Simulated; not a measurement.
# How far is this TmH₂ from the hull?

The calculation used DFT PBE, scalar-relativistic, plane waves, PAW, and for the lanthanide a 4f-in-core norm-conserving potential. Settings: cutoff 690 eV, Γ-centred meshes spaced at most about 0.3 Å⁻¹, and about 0.25 Å⁻¹ or finer for metals (2π included), Gaussian smearing. No spin polarisation.

Formation energies are uncorrected and refer to the elements' standard structures at the same level (H₂ as a molecule).

Temperature and zero-point effects are left out. With hydrogen, zero-point motion can shift formation energies by some tens of meV/atom.

The competitors are the elements and 2 reference phases of this chemical system (from databases or known types: TmH2, TmH3), relaxed at the same level; other known phases may be missing.

The candidate was reached from: WS2 type (P6_3/mmc).

```cif
data_structure
_symmetry_space_group_name_H-M 'P 1'
_symmetry_Int_Tables_number 1
_cell_length_a 3.5021
_cell_length_b 3.5021
_cell_length_c 6.2516
_cell_angle_alpha 90.000
_cell_angle_beta 90.000
_cell_angle_gamma 120.000
_cell_volume 66.40
loop_
_atom_site_label
_atom_site_type_symbol
_atom_site_fract_x
_atom_site_fract_y
_atom_site_fract_z
_atom_site_occupancy
Tm1 Tm 0.33333 0.66667 0.25000 1
Tm2 Tm 0.66667 0.33333 0.75000 1
H1 H 0.33333 0.66667 0.59455 1
H2 H 0.66667 0.33333 0.09455 1
H3 H 0.33333 0.66667 0.90545 1
H4 H 0.66667 0.33333 0.40545 1
```

**Question.** Is it stable, and against what?

**Answer.** Not the lowest form: another structure of the same formula lies lower. Its formation energy is -0.476 eV/atom. The lowest competing phase at this composition is this:

```json
{"phase": "TmH2", "space group": "Fm-3m (No. 225)", "source": "Materials Project", "share of atoms": "1.0000", "ΔE_f (eV/atom)": "-0.686"}
```

The candidate lies 0.21 eV/atom above this phase. The candidate matches no cell in the subsets of the Crystallography Open Database and the Materials Project at hand. A phase this far over the hull is unlikely to be made.

The lanthanide is trivalent by construction, without f bands, f moments or other valences. The reference runs of the other elements, and any phases without the lanthanide, used 420 eV, which shifts energies against them by under 10 meV/atom. The lanthanide's reference is the lowest of its hcp, dhcp and fcc cells.
